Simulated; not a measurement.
A run. Input:

Input:
```yaml
crystal:
  lattice:
    - [0.0, 2.2627513116, 2.2627513116]
    - [2.2627513116, 0.0, 2.2627513116]
    - [2.2627513116, 2.2627513116, 0.0]
  atoms:
    - { symbol: N, position: [0.0, 0.0, 0.0] }
    - { symbol: Hf, position: [0.5, 0.5, 0.5] }
kpoints:
  mp_grid: { grid: [16, 16, 16] }
  band_path:
    path:
      - [[0.0, 0.0, 0.0], [0.5, 0.0, 0.5], [0.625, 0.25, 0.625]]  # Γ-X-U
      - [[0.375, 0.375, 0.75], [0.0, 0.0, 0.0], [0.5, 0.5, 0.5], [0.5, 0.25, 0.75], [0.5, 0.0, 0.5]]  # K-Γ-L-W-X
    npoints: 18
hamiltonian:
  xc: r2scan
  pseudopotentials: { kind: paw }
scf:
  n_extra_bands: 8
  convergence: { dr2_threshold: 0.0000000001 }
  occupations: { method: gaussian, width: 0.05 }
checkpoint: { write: metal.run }
output:
  forces: true
  stress: true
  eigenvalues: true
  cutoff_correction: 700 eV
  dos:
    e_range: [-15.0, 12.0]
    de: 0.05
    nscf_kmesh: { grid: [24, 24, 24] }
    projected: { site_lists: { cell: [Hf, N] } }
```

Output (shortened):

```
Pseudopotential: N, paw, valence charge 5
Pseudopotential: Hf, paw, valence charge 26
Functional definition: r2SCAN
Crystal: 2 atoms, lattice volume = 23.171 Å³
Basis set: ecut = 500 eV, 609 PW (Γ), exchange–correlation on 96×96×96 points (64 copies of the dense FFT grid, shifted against one another)
Bands: 24, of which v1, the nominal top of the filled ones, is band 16 counted from 1 (15 counted from 0)
Symmetry: 48 space group operations
Space group: Fm-3m (ITA 225), of the structure as read, at distance tolerance 2.9e-5 Å
k-points: 145 of 4096
SCF iter   1: F=—  HF=-16121.582519 eV  |F-HF|=—  |Δ(HF+E_count)|=         —  Δρ=1.15e-2  dr2=2.73e-2  dr2_τ=1.39e-1  ethr=1.77e-3  ⟨swp⟩=5.2  Hψ=14377  notcnv=0  defer=47
preconditioner: auto → Kerker (q_TF=auto, 2.864 Å⁻¹)
SCF iter   2: F=—  HF=-16121.636475 eV  |F-HF|=—  |Δ(HF+E_count)|=   5.40e-2  Δρ=7.58e-3  dr2=1.51e-2  dr2_τ=8.23e-4  ethr=8.82e-5  ⟨swp⟩=2.0  Hψ=7724  notcnv=0  defer=400
SCF iter   3: F=—  HF=-16121.634582 eV  |F-HF|=—  |Δ(HF+E_count)|=   1.89e-3  Δρ=4.78e-3  dr2=4.20e-3  dr2_τ=3.31e-4  ethr=4.86e-5  ⟨swp⟩=2.7  Hψ=5085  notcnv=0  defer=400
SCF iter   4: F=—  HF=-16121.634758 eV  |F-HF|=—  |Δ(HF+E_count)|=   1.76e-4  Δρ=1.99e-3  dr2=9.19e-4  dr2_τ=3.61e-5  ethr=1.36e-5  ⟨swp⟩=1.0  Hψ=3795  notcnv=0  defer=396
SCF iter   5: F=—  HF=-16121.634801 eV  |F-HF|=—  |Δ(HF+E_count)|=   4.28e-5  Δρ=3.99e-4  dr2=3.14e-5  dr2_τ=1.38e-6  ethr=2.96e-6  ⟨swp⟩=2.0  Hψ=4576  notcnv=0  defer=396
SCF iter   6: F=—  HF=-16121.634826 eV  |F-HF|=—  |Δ(HF+E_count)|=   2.46e-5  Δρ=1.18e-4  dr2=3.92e-6  dr2_τ=8.25e-8  ethr=1.01e-7  ⟨swp⟩=2.0  Hψ=4761  notcnv=0  defer=396
SCF iter   7: F=—  HF=-16121.634828 eV  |F-HF|=—  |Δ(HF+E_count)|=   2.50e-6  Δρ=5.85e-5  dr2=9.03e-7  dr2_τ=6.78e-8  ethr=1.26e-8  ⟨swp⟩=2.0  Hψ=5207  notcnv=0  defer=396
SCF iter   8: F=—  HF=-16121.634829 eV  |F-HF|=—  |Δ(HF+E_count)|=   1.14e-6  Δρ=8.79e-6  dr2=1.46e-8  dr2_τ=2.05e-9  ethr=2.91e-9  ⟨swp⟩=2.0  Hψ=4345  notcnv=0  defer=396
SCF iter  10: F=-16121.634829 eV  HF=-16121.634829 eV  |F-HF|=1.82e-12  |Δ(HF+E_count)|=  4.69e-10  Δρ=3.10e-7  dr2=1.11e-11  dr2_τ=7.62e-12  ethr=1.00e-12  ⟨swp⟩=9.0  Hψ=15418  notcnv=0
SCF 1 converged in 10 iterations: F = -16121.634829 eV  dr2 = 1.11e-11
NSCF: frozen V_eff on 110 k-points
NSCF: frozen V_eff on 413 k-points
SCF converged after 10 iterations
Free energy (F): -16121.634829 eV
Harris-Foulkes:  -16121.634829 eV  (|F-HF|=1.82e-12)
Internal energy: -16121.633778 eV  (E = F + TS)
E sigma→0 (E₀):  -16121.634304 eV
Entropy (-TS):   -0.001051 eV (-0.526 meV/atom)
Estimated correction to a cutoff of 700 eV: -0.003033 eV
Fermi energy:    23.914877 eV
--- Per-component energies (eV) ---
  E_band       = 159.191633
  E_kinetic    = 557.965433
  E_local      = -4737.071921  (includes V_loc(G=0)·N_el)
  E_nonlocal   = -1203.306418
  E_hartree    = 2250.103884
  E_xc         = -344.757767
  E_vxc        = -380.118220  (∫ρ·V_xc dr)
  E_paw        = -7080.819345  (= ΣΔE_a)
  E_vpaw       = 1402.314482  (= ΣTr[D̂ρ^β])
  E_aug_tail   = 0.000016  (compensation charges beyond the density's cutoff)
  E_vtau       = 19.200564  (kinetic-family band-sum trace: ∫τ·v_τ [+ j·A + Jᵃ·Aᵃ] dr)
  E_ewald      = -5564.039617
  E_core_change = 0.291957  (= ΣΔE_core)
  E_smearing   = -0.001051  (= −TS)
  E_closure    =  0.000000  (closes the sum)
  Σ components = -16121.634829   (vs F -16121.634829, Δ=0.00e0)
  [band-id]    e_kinetic+e_local+e_nonlocal+2·e_hartree+e_vxc+e_vpaw+e_augmentation_tail+e_vtau = 159.191702   (vs E_band 159.191633, Δ=6.91e-5)
--- Forces (eV/Å), atoms counted from 1 ---
  atom   1  N      0.00000000     0.00000000     0.00000000
  atom   2  Hf     0.00000000     0.00000000     0.00000000
  max |Σ_I F_I| component: 0.0 eV/Å
--- Stress (GPa, compression-positive) ---
       -0.027970       0.000000       0.000000
        0.000000      -0.027970       0.000000
        0.000000       0.000000      -0.027970
  P = ⅓ Tr σ = -0.0280 GPa (-0.280 kbar)
--- Band table (eV; the first three rows and the last of 145) ---
  k-point 0: bands = ["-40.8408", "-8.5835", "-8.5835", "-8.5835", "5.2385", "10.7455", "10.7455", "10.7455", "10.7827", "10.8833", "10.8833", "10.8833", "20.5943", "20.5943", "20.5943", "23.5624", "23.5624", "23.5624", "25.8971", "25.9286", "25.9286", …
  k-point 1: bands = ["-40.8385", "-8.6237", "-8.5866", "-8.5866", "5.3261", "10.7465", "10.7490", "10.7490", "10.7847", "10.8805", "10.8805", "10.8834", "20.1938", "20.3567", "20.3567", "23.6764", "23.6993", "23.6993", "26.1908", "26.2356", "26.2356", …
  k-point 2: bands = ["-40.8318", "-8.7363", "-8.5955", "-8.5955", "5.5768", "10.7507", "10.7591", "10.7591", "10.7905", "10.8727", "10.8727", "10.8837", "19.2794", "19.7978", "19.7978", "23.8839", "24.0614", "24.0614", "26.9453", "27.0398", "27.0398", …
  k-point 144: bands = ["-40.7583", "-9.1286", "-9.1286", "-8.9275", "6.8435", "10.8007", "10.8135", "10.8135", "10.8377", "10.8377", "10.8598", "10.8982", "17.3674", "18.0025", "18.0025", "25.0566", "25.0566", "29.4339", "29.5001", "30.2873", "34.9880", …
```

Cost: around 30 core-seconds (rough) on shared cores.

The cell was relaxed with r²SCAN under the symmetry of its start. The run is not spin-polarised. With an odd number of electrons in the cell and no spin polarisation, the count alone makes it a metal. Scalar-relativistic: spin–orbit coupling is off unless named, which matters more the heavier the elements.

Potentials: the later of the program's two PAW sets.

The program is a plane-wave DFT code.
